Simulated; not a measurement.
PS:
```xyz
8
Lattice="3.4763 0.0000 0.0000 0.0000 4.2090 0.0000 0.0000 0.0000 41.0000" Properties=species:S:1:pos:R:3 pbc="T T F"
P      0.0000     3.9211    21.9934
P      1.7381     2.3924    21.9934
P      0.0000     0.2879    19.0066
P      1.7381     1.8166    19.0066
S      0.0000     4.1806    24.0885
S      1.7381     2.1329    24.0885
S      0.0000     0.0284    16.9115
S      1.7381     2.0761    16.9115
```
Free-standing layer in the xy plane with vacuum along z and no interaction between images.

Relaxed with r²SCAN+D4. Special points in fractions of this cell's reciprocal vectors: Γ (0.000, 0.000, 0.000); X (0.500, 0.000, 0.000); S (0.500, 0.500, 0.000); Y (0.000, 0.500, 0.000).

Task: List the band energies nearest the Fermi level at these points for the unnamed program at the r²SCAN+D4 level (PAW).

Result: In eV from the Fermi level; about four levels below and three above (degenerate sets whole), none deeper than 8.9 eV; points with the same levels are listed once. The layer comes out as a metal: bands reach the Fermi level away from these points, so the table shows no band gap.

```
k                    below                above
-  -----------------------  -------------------
Γ  -2.71 -2.24 -1.93 -1.21       0.50 0.66 0.68
X  -1.78 -1.78 -1.07 -1.07  1.60 1.60 1.61 1.61
S  -3.98 -3.98 -2.67 -2.67  1.75 1.75 1.76 1.76
Y  -1.94 -1.94 -1.09 -1.09  0.43 0.43 1.58 1.58
```

Space group Pmna (capped phosphorene-type). The layer was typed in or built on a layer type; whether it exists free-standing was not checked. Symmetry was held in the r²SCAN+D4 relaxation; whether a distortion lowers the energy is not shown.

Potentials: the later of the program's two PAW sets.
